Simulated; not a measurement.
**TaS2 (CdI2 type): scan of one atom of the cell**

Relaxed TaS$_{2}$ (CdI2 type):

```
TaS2
1.0
    3.32937     0.00000     0.00000
   -1.66469     2.88332     0.00000
    0.00000     0.00000     5.78619
Ta S
1 2
Direct
  0.00000   0.00000   0.00000
  0.33333   0.66667   0.26690
  0.66667   0.33333   0.73310
```

Scan: atom 3 (S, nearest neighbour Ta at 2.466 Å; its periodic images, 3.3 Å or more away, move with it) is displaced towards the nearest neighbour, direction (-0.675, -0.390, 0.626) in Cartesian axes, by s. The other atoms stay.

All values below come from PBE-D3(BJ) (plane waves to 420 eV, PAW, scalar-relativistic). k mesh 13×13×7 (Γ-centred), Fermi-Dirac smearing 0.05 eV. E stands for the smeared free energy. Stress and pressure are positive under compression. With partly filled bands, energies and forces of such displacements shift with the k mesh and the smearing. F∥ is the force on the atom along that direction. F⊥ is the part of the force across the line. Spin-orbit coupling is left out, though Ta is heavy. TaS2 is run without spin polarisation. TaS2 was relaxed with its symmetry unable to fall. The PAW data are the program's earlier set. The zero of ΔE is the undisplaced structure.

| s (Å) | ΔE (meV/cell) | |F⊥| (eV/Å) | F∥ (eV/Å) | P (GPa) |
|---|---|---|---|---|
| -0.250 | 233 | 0.953 | 1.653 | -5.2 |
| -0.200 | 156 | 0.769 | 1.415 | -4.4 |
| -0.150 | 92 | 0.580 | 1.139 | -3.5 |
| -0.100 | 43 | 0.387 | 0.816 | -2.5 |
| -0.050 | 11 | 0.192 | 0.438 | -1.3 |
| 0.000 | 0 | 0.004 | -0.003 | 0.0 |
| 0.050 | 13 | 0.196 | -0.523 | 1.5 |
| 0.100 | 54 | 0.384 | -1.139 | 3.1 |
| 0.150 | 129 | 0.564 | -1.871 | 5.0 |
| 0.200 | 243 | 0.737 | -2.740 | 7.1 |
| 0.250 | 405 | 0.899 | -3.767 | 9.6 |

Summary:

| Item | Value |
|---|---|
| Energy at s = 0.250 Å | 405 meV/cell |
| Force along the line at s = -0.250 Å | 1.65 eV/Å |
| Symmetry of the curve | not even: the positive side lies higher at ±0.250 Å |
| Shape of the curve | a single well with its minimum at or next to zero displacement |
| Force constant k = d²E/ds² at s = 0 (finite differences) | 9.56 eV/Å² |
| Harmonic estimate at the end of the scan | ½ks² = 299 meV/cell against the computed 405 meV/cell, so the well is stiffer than harmonic there |

(A displaced cell: forces are minus the slopes of the energy, force constants its curvatures, and phonons follow from these.)
